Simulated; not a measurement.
## KHClO: reading a single point

```
CELL_PARAMETERS angstrom
6.24709 0.00000 0.00000
0.00000 7.50213 0.00000
-2.89891 0.00000 6.25087
ATOMIC_POSITIONS crystal
K 0.25375 0.11786 0.96807
K 0.24625 0.61786 0.03193
K 0.74625 0.88214 0.03193
K 0.75375 0.38214 0.96807
O 0.15080 0.35250 0.11890
O 0.34920 0.85250 0.88110
O 0.84920 0.64750 0.88110
O 0.65080 0.14750 0.11890
H 0.22393 0.34941 0.29320
H 0.27607 0.84941 0.70680
H 0.77607 0.65059 0.70680
H 0.72393 0.15059 0.29320
Cl 0.32180 0.40900 0.68860
Cl 0.17820 0.90900 0.31140
Cl 0.67820 0.59100 0.31140
Cl 0.82180 0.09100 0.68860
```

Single point with r2SCAN, no spin polarisation. Cutoff 500 eV, PAW datasets, 5×4×5 Γ-centred k mesh, fermi-dirac filling (width 0.1 eV).

Task: What does the stress say?

Result: The pressure is 8.5 GPa (compression positive), so with the atoms held at these fractions the cell would first expand; the forces are large, so a full relaxation may end otherwise. The principal stresses -3.6, 12.7, 16.5 GPa differ, so its shape would change too.

Task: Is there a gap?

Result: It is a metal on this mesh, though the bands barely overlap, with about 20 states/eV a cell as the mean within 0.25 eV of the Fermi level, mostly O p (53 %) and Cl p (41 %).

Task: What do density and ELF say about some of the short contacts?

Result: O–H at 1.09 Å: least valence density 1.74 e/Å³ and ELF 0.97 there. K–O at 2.23 Å: least valence density 0.36 e/Å³ and ELF 0.10 there. Cl–H at 2.57 Å: least valence density 0.08 e/Å³ and ELF 0.06 there. Both are smooth PAW fields, read partly inside the augmentation spheres.

Task: Which atom feels the largest force, and which way?

Result: The largest is on O5 (and as large on other atoms): 5.50 eV/Å, components (-0.07, -0.63, 5.46). It makes 6° with the line to a nearest neighbour, H9 at 1.09 Å, pointing towards it.

Task: What is the formation energy?

Result: -0.55 eV an atom against the elements' usual phases (free molecules for gases, crystals otherwise, with no correction for O₂ or N₂), so it is bound against them; other compounds may still compete. Relaxing would lower it.

Origin: a known structure type with other elements, at an estimated volume, so it need not be a known compound. Caveats: many states at the Fermi level without spin polarisation, so a magnetic state may lie lower; the Fermi level lies in a narrow band between gaps, which spin or distortion may split; atoms or cell far from equilibrium.

Time and hardware: the run behind this (16 atoms in its input) needed 4.7 min on one thread (processor not recorded). The program was a development build.
